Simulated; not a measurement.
An input:

Input:
```yaml
crystal:
  lattice:
    - [0.0, 2.4531450718, 2.4531450718]
    - [2.4531450718, 0.0, 2.4531450718]
    - [2.4531450718, 2.4531450718, 0.0]
  atoms:
    - { symbol: N, position: [0.0, 0.0, 0.0] }
    - { symbol: Y, position: [0.5, 0.5, 0.5] }
kpoints:
  mp_grid: { grid: [10, 10, 10] }
basis: { xc_grid: 2 }
hamiltonian:
  xc: pbe
  pseudopotentials: { kind: paw }
scf:
  occupations: { method: gaussian, width: 0.01 }
relax:
  f_tol: 0.002
  max_steps: 60
  cell: { stress_tol: 0.015 }
output: { eigenvalues: true }
```

How many symmetry operations and irreducible k-points will the run report?

48 operations, 47 of 1000 k-points.

With a cutoff of 420 eV, how many plane waves at Γ?

561.

It took about 4 core-seconds (a rough figure) on shared server cores.

Space group Fm-3m (rock salt). The cell was relaxed with PBE under the symmetry of its start. No spin polarisation was allowed.

Potentials: the later of the program's two PAW sets.

The program is a plane-wave DFT code.
